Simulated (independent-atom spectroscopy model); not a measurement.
# EuB₂Ir₂: microprobe k-ratios

Material: EuB₂Ir₂, density 12.362 g/cm³ (from a cell in the Crystallography Open Database). k-ratios are calculated against notional pure-element standards by Monte Carlo with 8000 tracks; absorption is included, secondary fluorescence is not, and H to Be give no line. Absorption of lines under 1 keV comes from tables that are poor there, so their k-ratios are uncertain by tens of per cent; lines near an edge of the matrix are ill-defined too.

Beam 20 keV at normal incidence, take-off angle 52.5°.

| line | mass share (%) | k-ratio | k / mass fraction | escaping fraction | mean depth (nm) |
| --- | --- | --- | --- | --- | --- |
| Eu Lα | 27.2 | 0.265 | 0.97 | 0.90 | 190 |
| B Kα | 3.9 | 0.0274 | 0.71 | 0.10 | 260 |
| Ir Mα | 68.9 | 0.561 | 0.81 | 0.59 | 230 |

Run: 0.77 s of CPU time on 1 thread of Intel(R) Xeon(R) Processor @ 2.60GHz (shared host), peak memory 0.87 GiB. The time includes the standards where they had not yet been cached.
